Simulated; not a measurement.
**RaHg₂ (AlB2-type structure)**

Level of theory: DFT, PBE, scalar-relativistic, no spin polarisation; plane waves to 600 eV with PAW datasets, 8×8×8 k-mesh, Gaussian smearing of 0.05 eV. The datasets are the program's generated set soft_2.

```cif
data_structure
_symmetry_space_group_name_H-M 'P 1'
_symmetry_Int_Tables_number 1
_cell_length_a 5.2703
_cell_length_b 5.2703
_cell_length_c 4.5016
_cell_angle_alpha 90.000
_cell_angle_beta 90.000
_cell_angle_gamma 120.000
_cell_volume 108.29
loop_
_atom_site_label
_atom_site_type_symbol
_atom_site_fract_x
_atom_site_fract_y
_atom_site_fract_z
_atom_site_occupancy
Ra1 Ra 0.00000 0.00000 0.00000 1
Hg1 Hg 0.33333 0.66667 0.50000 1
Hg2 Hg 0.66667 0.33333 0.50000 1
```

The cell came from substitution into a structure type; no database entry of this phase was matched, which doesn't show that none exists.

The cell above was scaled in volume, and shape and atoms were relaxed at each volume within its symmetry. Energies are counted from the cell above.

```csv
V (Å³/atom),ΔE (meV/atom),P (GPa)
34.11,7.0,1.29
34.65,?,?
35.37,0.8,0.38
36.10,0.0,0.01
36.82,1.0,-0.43
37.54,3.7,-0.81
38.62,10.8,-1.28
39.70,21.0,-1.70
```

Q: Fill in the withheld row.

A: ΔE (meV/atom): 3.5, P (GPa): 0.85.

Q: What do the points give for the equilibrium volume, the bulk modulus and its pressure derivative (third-order Birch–Murnaghan)?

A: V0 = 36.04 Å³/atom, B0 = 20 GPa, B0′ isn't fixed: the energies give 2.9, and a fit of the pressures differs by over 0.35.

B0·V0 = 20.5 GPa × 36.04 Å³ = 4.60 eV/atom sets the scale: near the minimum ΔE ≈ ½ B0 V0 x², with x = V/V0 − 1, and a pressure of 0.20 GPa squeezes the volume by about 1 %. At the ends of the curve: x = −5.3 % predicts 6.6 meV/atom and the run gives 7.0; x = +10.2 % predicts 23.9 meV/atom and the run gives 21.0. Compression costs more and expansion less than the parabola says, since the crystal stiffens as it shrinks; B0′ measures that.

These numbers lack spin–orbit coupling. The run is a metal.

Wall time of the runs with 3 atoms in the input, where recorded: PBE fixed-volume relaxation (7 runs), 45 to 88 s each; PBE single point, 1.8 min. They ran on 2 threads (processor not recorded). The times give a sense of scale, and aren't a controlled comparison. The program was a development build.
